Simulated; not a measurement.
Simulated powder pattern, Mo Kα, λ = 0.71073 Å (kinematic, ideal powder, no thermal factors, no anomalous dispersion; the 30 strongest lines at most, above 1 %, up to 2θ = 45°):

```tsv
2θ (°)	I/Imax (%)
7.50	2.1
15.03	46
15.46	37
16.06	100
18.28	1.4
19.78	24
22.63	1.7
23.34	26
25.32	42
26.58	46
29.58	6.0
30.68	33
30.90	6.7
31.21	12
31.82	3.1
33.36	5.0
35.19	3.5
35.66	7.6
36.48	11
37.04	12
38.18	2.5
38.89	6.5
40.19	2.0
40.77	1.8
41.20	5.2
41.45	9.2
41.93	1.2
43.15	4.1
43.83	2.8
```

The pattern belongs to a structure relaxed with PBEsol in a plane-wave PAW code.

Problem. Which of these materials gives this?
(A) BW2, P4/nmm (W on 2a, W on 2c, B on 2c)
(B) Si2BN, R3m (B on 3a, N on 3a, Si on 3a, Si on 3a)
(C) AlN, CsCl type
(D) B, simple cubic

Solution. B, Si2BN, R3m (B on 3a, N on 3a, Si on 3a, Si on 3a)

Problem. Give the lattice parameters.

Solution. a = 3.091 Å, c = 16.298 Å.

The start of the workflow was typed in or built on a structure type; neither database checked (COD, Materials Project) lists it. Whether it is the stable phase at ambient conditions was not checked. The PBEsol relaxation kept the symmetry of its start; its stability against distortions is not shown here.

Potentials: the earlier of the program's two PAW sets. The files were generated under PBE; for other functionals the program regenerates the frozen cores, and for LDA and PBEsol the local potential too.
